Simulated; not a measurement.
Input:

Input:
```yaml
crystal:
  lattice:
    - [0.0, 3.2849664475, 3.2849664475]
    - [3.2849664475, 0.0, 3.2849664475]
    - [3.2849664475, 3.2849664475, 0.0]
  atoms:
    - { symbol: Te, position: [0.0, 0.0, 0.0] }
    - { symbol: Pb, position: [0.5, 0.5, 0.5] }
kpoints:
  mp_grid: { grid: [7, 7, 7] }
basis: { xc_grid: 2 }
hamiltonian:
  xc: pbe
  pseudopotentials: { paw: { folder: ./paw }, kind: paw }
scf:
  occupations: { method: gaussian, width: 0.01 }
relax:
  f_tol: 0.01
  max_steps: 60
  cell: { stress_tol: 0.004 }
output: { eigenvalues: true }
```

Output (shortened):

```
Pseudopotential: Te, paw, valence charge 16
Pseudopotential: Pb, paw, valence charge 14
Functional definition: PBE
Crystal: 2 atoms, lattice volume = 70.896 Å³
Basis set: ecut = 420 eV, 1411 PW (Γ), exchange–correlation on 64×64×64 points (8 copies of the dense FFT grid, shifted against one another)
Bands: 19, of which v1, the nominal top of the filled ones, is band 15 counted from 1 (14 counted from 0)
Symmetry: 48 space group operations
Space group: Fm-3m (ITA 225), of the structure as read, at distance tolerance 4.1e-5 Å
k-points: 20 of 343
SCF iter   1: F=—  HF=-18890.144832 eV  |F-HF|=—  |Δ(HF+E_count)|=         —  Δρ=2.59e-2  dr2=1.40e0  ethr=3.10e-3  ⟨swp⟩=7.5  Hψ=2145  notcnv=0
preconditioner: auto → none
SCF iter   2: F=—  HF=-18889.742844 eV  |F-HF|=—  |Δ(HF+E_count)|=   4.02e-1  Δρ=9.78e-3  dr2=1.27e-1  ethr=3.10e-3  ⟨swp⟩=4.0  Hψ=946  notcnv=0
SCF iter   3: F=—  HF=-18889.700577 eV  |F-HF|=—  |Δ(HF+E_count)|=   4.23e-2  Δρ=3.68e-3  dr2=7.95e-3  ethr=4.22e-4  ⟨swp⟩=4.0  Hψ=981  notcnv=0
SCF iter   4: F=—  HF=-18889.701641 eV  |F-HF|=—  |Δ(HF+E_count)|=   1.06e-3  Δρ=6.00e-4  dr2=3.13e-4  ethr=2.65e-5  ⟨swp⟩=3.3  Hψ=769  notcnv=0
SCF iter   5: F=—  HF=-18889.701645 eV  |F-HF|=—  |Δ(HF+E_count)|=   3.42e-6  Δρ=7.86e-5  dr2=5.46e-6  ethr=1.04e-6  ⟨swp⟩=2.0  Hψ=540  notcnv=0
SCF iter   6: F=—  HF=-18889.701642 eV  |F-HF|=—  |Δ(HF+E_count)|=   2.85e-6  Δρ=1.47e-5  dr2=1.76e-7  ethr=1.82e-8  ⟨swp⟩=2.0  Hψ=680  notcnv=0
SCF iter   7: F=-18889.701642 eV  HF=-18889.701642 eV  |F-HF|=8.84e-10  |Δ(HF+E_count)|=   6.75e-9  Δρ=4.39e-6  dr2=1.14e-8  ethr=3.33e-10  ⟨swp⟩=6.5  Hψ=1850  notcnv=0
SCF 1 converged in 7 iterations: F = -18889.701642 eV  dr2 = 1.14e-8
relax step   1: F+E_penalty+E_count = -18889.70164171 eV  Δ(F+E_penalty+E_count) = +0.000e0 eV  max|allowed force component| = 0.0 eV/Å  Δτ_max = 0.0000 Å  P = -0.015 GPa  Ω = 70.896 Å³  (7 SCF iters, dr2 threshold 1.00e-7 eV, accepted)
Crystal: 2 atoms, lattice volume = 70.865 Å³
iter 1 solved again at ethr=1.19e-9 eV; its pass at ethr=3.10e-3 eV (dr2=3.57e-7 eV) is discarded
SCF iter   1: F=—  HF=-18889.701645 eV  |F-HF|=—  |Δ(HF+E_count)|=         —  Δρ=9.81e-6  dr2=7.90e-8  ethr=1.19e-9  ⟨swp⟩=3.0  Hψ=2536  notcnv=0
preconditioner: auto → none
SCF iter   2: F=—  HF=-18889.701647 eV  |F-HF|=—  |Δ(HF+E_count)|=   2.14e-6  Δρ=4.36e-6  dr2=1.53e-8  ethr=2.63e-10  ⟨swp⟩=1.9  Hψ=418  notcnv=0
SCF iter   3: F=—  HF=-18889.701648 eV  |F-HF|=—  |Δ(HF+E_count)|=   8.91e-9  Δρ=1.65e-6  dr2=3.42e-9  ethr=5.10e-11  ⟨swp⟩=2.5  Hψ=636  notcnv=0
SCF iter   4: F=-18889.701648 eV  HF=-18889.701648 eV  |F-HF|=4.00e-11  |Δ(HF+E_count)|=  1.93e-10  Δρ=3.95e-7  dr2=1.40e-10  ethr=1.78e-12  ⟨swp⟩=4.1  Hψ=1660  notcnv=0
SCF 2 converged in 4 iterations: F = -18889.701648 eV  dr2 = 1.40e-10
relax step   2: F+E_penalty+E_count = -18889.70164751 eV  Δ(F+E_penalty+E_count) = -5.793e-6 eV  max|allowed force component| = 0.0 eV/Å  Δτ_max = 0.0000 Å  P = +0.003 GPa  Ω = 70.865 Å³  energy of the carried Pulay correction = +4.615e-6 eV  (4 SCF iters, …
Crystal: 2 atoms, lattice volume = 70.865 Å³
iter 1 solved again at ethr=3.31e-7 eV; its pass at ethr=3.10e-3 eV (dr2=9.94e-5 eV) is discarded
SCF iter   1: F=—  HF=-18889.701647 eV  |F-HF|=—  |Δ(HF+E_count)|=         —  Δρ=9.18e-7  dr2=5.18e-10  ethr=3.31e-7  ⟨swp⟩=3.2  Hψ=3294  notcnv=0
preconditioner: auto → none
SCF iter   2: F=—  HF=-18889.701648 eV  |F-HF|=—  |Δ(HF+E_count)|=   5.67e-7  Δρ=8.05e-7  dr2=9.92e-10  ethr=1.73e-12  ⟨swp⟩=4.2  Hψ=1120  notcnv=0
SCF iter   3: F=—  HF=-18889.701648 eV  |F-HF|=—  |Δ(HF+E_count)|=  2.76e-10  Δρ=3.84e-7  dr2=1.59e-10  ethr=1.73e-12  ⟨swp⟩=2.8  Hψ=580  notcnv=0
SCF iter   4: F=—  HF=-18889.701648 eV  |F-HF|=—  |Δ(HF+E_count)|=  1.09e-11  Δρ=1.85e-7  dr2=3.80e-11  ethr=5.28e-13 (applied; sched 1.00e-12)  ⟨swp⟩=2.8  Hψ=635  notcnv=0
SCF iter   5: F=—  HF=-18889.701648 eV  |F-HF|=—  |Δ(HF+E_count)|=  7.28e-12  Δρ=3.14e-8  dr2=7.06e-13  ethr=1.27e-13 (applied; sched 1.00e-12)  ⟨swp⟩=2.5  Hψ=692  notcnv=0
SCF iter   6: F=-18889.701648 eV  HF=-18889.701648 eV  |F-HF|=7.28e-12  |Δ(HF+E_count)|=    0.00e0  Δρ=4.04e-9  dr2=6.63e-15  ethr=1.00e-12  ⟨swp⟩=3.0  Hψ=1662  notcnv=0
SCF 3 converged in 6 iterations: F = -18889.701648 eV  dr2 = 6.63e-15
relax step   3: F+E_penalty+E_count = -18889.70164751 eV  Δ(F+E_penalty+E_count) = -5.457e-11 eV  max|allowed force component| = 0.0 eV/Å  Δτ_max = 0.0000 Å  P = +0.003 GPa  Ω = 70.865 Å³  stress off target by 2.63e-3 GPa  SCF on the basis re-selected at this …
basis re-selected at this cell: Δ(F+E_penalty+E_count) = -5.457e-11 eV, ΔP = +0.000 GPa vs the last step
the relaxation is at rest under the 48 symmetry operations that the run kept from its start: a minimum is not shown …
SCF converged after 6 iterations
Free energy (F): -18889.701648 eV
Harris-Foulkes:  -18889.701648 eV  (|F-HF|=7.28e-12)
Internal energy: -18889.701648 eV  (E = F + TS)
E sigma→0 (E₀):  -18889.701648 eV
Fermi energy:    8.452776 eV
--- Per-component energies (eV) ---
  E_band       = -332.497436
  E_kinetic    = 463.176623
  E_local      = -2789.058968  (includes V_loc(G=0)·N_el)
  E_nonlocal   = 371.318881
  E_hartree    = 1262.761012
  E_xc         = -328.141707
  E_vxc        = -239.527700  (∫ρ·V_xc dr)
  E_paw        = -15063.291351  (= ΣΔE_a)
  E_vpaw       = -663.928378  (= ΣTr[D̂ρ^β])
  E_aug_tail   = 0.000081  (compensation charges beyond the density's cutoff)
  E_ewald      = -2806.466218
  E_smearing   =  0.000000  (= −TS)
  E_closure    = 0.000000  (closes the sum)
  Σ components = -18889.701648   (vs F -18889.701648, Δ=0.00e0)
  [band-id]    e_kinetic+e_local+e_nonlocal+2·e_hartree+e_vxc+e_vpaw+e_augmentation_tail = -332.497436   (vs E_band -332.497436, Δ=4.61e-8)
--- Forces (eV/Å), atoms counted from 1 ---
  atom   1  Te     0.00000000     0.00000000     0.00000000
  atom   2  Pb     0.00000000     0.00000000     0.00000000
  max |Σ_I F_I| component: 0.0 eV/Å
--- Stress (GPa, compression-positive) ---
        0.002627       0.000000       0.000000
        0.000000       0.002627       0.000000
        0.000000       0.000000       0.002627
  P = ⅓ Tr σ = 0.0026 GPa (0.026 kbar)
--- Band table (eV; the first three rows and the last of 20) ---
  k-point 0: bands = ["-27.9639", "-27.9639", "-27.9596", "-27.9596", "-27.9596", "-8.6377", "-8.6377", "-8.6324", "-8.6324", "-8.6324", "-3.6153", "2.2916", "6.8466", "6.8466", "6.8466", "12.0342", "12.0342", "12.0342", "13.9401"]
  k-point 1: bands = ["-27.9639", "-27.9639", "-27.9595", "-27.9595", "-27.9595", "-8.6397", "-8.6397", "-8.6319", "-8.6300", "-8.6300", "-3.4531", "1.8213", "6.8957", "6.8957", "7.0893", "11.1319", "11.3507", "11.3507", "13.7813"]
  k-point 2: bands = ["-27.9638", "-27.9638", "-27.9594", "-27.9593", "-27.9593", "-8.6451", "-8.6451", "-8.6310", "-8.6240", "-8.6240", "-2.9978", "0.7957", "7.0458", "7.0458", "7.5254", "9.8700", "10.2579", "10.2579", "14.2897"]
  k-point 19: bands = ["-27.9640", "-27.9637", "-27.9594", "-27.9592", "-27.9589", "-8.6704", "-8.6394", "-8.6287", "-8.6230", "-8.6127", "-1.9958", "0.1531", "4.4599", "5.0434", "7.4363", "9.9845", "12.6717", "13.4339", "14.1423"]
--- Relaxed structure (2 steps of the walk, 2 accepted, 1 SCFs on fresh bases) ---
  F+E_penalty+E_count = -18889.70164751 eV   max|allowed force component| = 0.0 eV/Å   (the final SCF, on the basis selected at the relaxed cell)
  cell:  # Å, volume = 70.8647 Å³
    - [0.0, 3.2844798777850643, 3.2844798777850643]
    - [3.2844798777850643, 0.0, 3.2844798777850643]
    - [3.2844798777850643, 3.2844798777850643, 0.0]
  atoms:
    - { symbol: Te, position: [0.0, 0.0, 0.0] }
    - { symbol: Pb, position: [0.5, 0.5, 0.5] }
```

Cost: around 2.6 core-seconds (rough) on shared cores.

Symmetry was held in the PBE relaxation. Scalar-relativistic: spin–orbit coupling is off unless named, which matters more the heavier the elements.

Potentials: the earlier of the program's two PAW sets.

The program is a plane-wave DFT code.
